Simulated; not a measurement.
An elastic tensor (GPa, Voigt order, standard axes) from the unnamed program at the PBEsol level (PAW):

```
 249  74.8  74.8   0.0   0.0   0.0
74.8   249  74.8   0.0   0.0   0.0
74.8  74.8   249   0.0   0.0   0.0
 0.0   0.0   0.0  56.4   0.0   0.0
 0.0   0.0   0.0   0.0  56.4   0.0
 0.0   0.0   0.0   0.0   0.0  56.4
```

### Question
Pick the material that matches.
A) SiC, zinc blende
B) GaN, rock salt
C) HfN, rock salt
D) YC, rock salt

### Answer
D, YC, rock salt

Space group Fm-3m (rock salt). The start of the workflow was typed in or built on a structure type; the Crystallography Open Database copy checked does not list it. Its standing as an ambient phase is unchecked. The PBEsol relaxation kept the symmetry of its start; of distortions, only those at the zone centre were tested. The run is not spin-polarised. As this level gives no gap, shear constants depend on the k-mesh and smearing (Fermi–Dirac, 0.1 eV here).

Potentials: the earlier of the program's two PAW sets. The files were generated under PBE; for other functionals the program regenerates the frozen cores, and for LDA and PBEsol the local potential too.
